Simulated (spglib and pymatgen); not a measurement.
SnO$_{2}$ in Pbcn

```cif
data_O24Sn12
_chemical_formula_sum 'Sn12 O24'
_space_group_name_H-M_alt 'Pbcn'
_space_group_IT_number 60
_space_group_name_Hall '-P 2n 2ab'
_cell_length_a 4.72669
_cell_length_b 5.76327
_cell_length_c 15.92617
_cell_angle_alpha 90.000
_cell_angle_beta 90.000
_cell_angle_gamma 90.000
loop_
_space_group_symop_operation_xyz
  'x, y, z'
  '-x, -y, -z'
  '-x+1/2, -y+1/2, z+1/2'
  'x+1/2, y+1/2, -z+1/2'
  'x+1/2, -y+1/2, -z'
  '-x+1/2, y+1/2, z'
  '-x, y, -z+1/2'
  'x, -y, z+1/2'
loop_
_atom_site_label
_atom_site_type_symbol
_atom_site_symmetry_multiplicity
_atom_site_Wyckoff_symbol
_atom_site_fract_x
_atom_site_fract_y
_atom_site_fract_z
_atom_site_occupancy
Sn1 Sn 8 d 0.00262 0.34653 0.08392 1
Sn2 Sn 4 c 0.00000 0.02814 0.25000 1
O1 O 8 d 0.21294 0.07031 0.36219 1
O2 O 8 d 0.22705 0.30198 0.19487 1
O3 O 8 d 0.29141 0.12486 0.02945 1
```

How many optical modes are there at Γ, of which symmetry, and which show in IR and Raman spectra?

Point group mmm, 36 atoms in the primitive cell, 108 modes. Γ = 13Ag + 14B1g + 13B2g + 14B3g + 13Au + 14B1u + 13B2u + 14B3u. Acoustic: B1u + B2u + B3u. IR active: 13B1u + 12B2u + 13B3u. Raman active: 13Ag + 14B1g + 13B2g + 14B3g. Silent: 13Au. (Labels as in phonopy's character tables, standard setting.)

Structure: Materials Project mp-555487, relaxed with DFT. By spglib and pymatgen, symprec 0.01 Å.
